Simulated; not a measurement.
Zone-centre modes in CaF$_{2}$

Level of theory: DFT r2SCAN, scalar-relativistic, plane waves, PAW. Cutoff 500 eV, Γ-centred 6×6×8 k-points, Gaussian smearing of 0.05 eV. No spin polarisation.

The undisturbed cell (relaxed at this level; this form isn't the usual structure):

```
Ca F
1.0
     3.69709    0.00000    0.00000
     0.00000    3.69709    0.00000
     0.00000    0.00000    2.97937
Ca F
1 2
Direct
  0.00000 0.00000 0.50000
  0.00000 0.50000 0.00000
  0.50000 0.00000 0.00000
```

Harmonic modes by finite displacements of 0.02 Å, without the LO–TO term.

Problem. At this geometry, is the structure stable against these modes?

Solution. Yes: no mode is imaginary beyond 10 cm⁻¹, and only the three translations lie near zero.

Problem. List the wavenumbers in cm⁻¹.

Solution. 0, 0, 0, 65, 208, 208, 238, 355, 355.

Cost: 1 run of about 0.9 core-minutes, on AMD EPYC 7R43 (Zen 3) (shared hosts).